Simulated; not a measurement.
## Property card for La2WN4

La₂WN₄:
Space group I4/mmm (No. 139); a = 3.978 Å, b = 3.978 Å, c = 12.748 Å, α = 90.00°, β = 90.00°, γ = 90.00°

```
atom  site  symmetry       x       y       z
----  ----  --------  ------  ------  ------
W       2a     4/mmm  0.0000  0.0000  0.0000
La      4e       4mm  0.0000  0.0000  0.3545
N       4c      mmm.  0.0000  0.5000  0.0000
N       4e       4mm  0.0000  0.0000  0.1623
```
(The calculation used a cell of 7 atoms; values per cell refer to that cell.)

Space group I4/mmm (No. 139); conventional cell a = 3.9784 Å, b = 3.9784 Å, c = 12.7484 Å, α = 90.00°, β = 90.00°, γ = 90.00°.

Method: DFT-r²SCAN with PAW potentials. The cell and atoms are relaxed at this level. Other levels are named where they apply.

Cell and energy:

| Item | Value |
|---|---|
| Volume per atom | 14.41 Å³ |
| Density | 8.52 g/cm³ |
| Formation energy from the elements (no fitted shifts) | -1.32 eV/atom |

Electronic structure:

| Quantity | Value |
|---|---|
| Electronic character | metallic (no gap) |
| Density of states at the Fermi level | 0.13 states/eV per atom (mean over ±0.08 eV) |

Magnetism:

| Quantity | Value |
|---|---|
| Magnetic order | non-magnetic (starting moments vanished) |

Mechanics:

| Item | Value |
|---|---|
| Bulk modulus (Birch–Murnaghan fit) | 202 GPa |
| Pressure derivative B′ | 4.5 |

Charges:

| Property | Result |
|---|---|
| Bader charges | W +2.62, La +1.93, N -1.66 to -1.57 e |

The start of the workflow was typed in or built on a structure type; neither database checked (COD, Materials Project) lists it. Whether it is the stable phase at ambient conditions was not checked. Symmetry was held in the r²SCAN relaxation; its stability against distortions is not shown here. The workflow began spin-polarised and lost its moments. The cell computed holds one magnetic atom, so no antiferromagnetic order was within reach. The volume moved by -15 % from the start of the relaxation. The references are the lowest solids computed at this level, not always the standard phases (solids in place of the gases). Spin–orbit coupling is left out wherever it is not named.

Potentials: the earlier of the program's two PAW sets. The files were generated under PBE; for other functionals the program regenerates the frozen cores, and for LDA and PBEsol the local potential too.
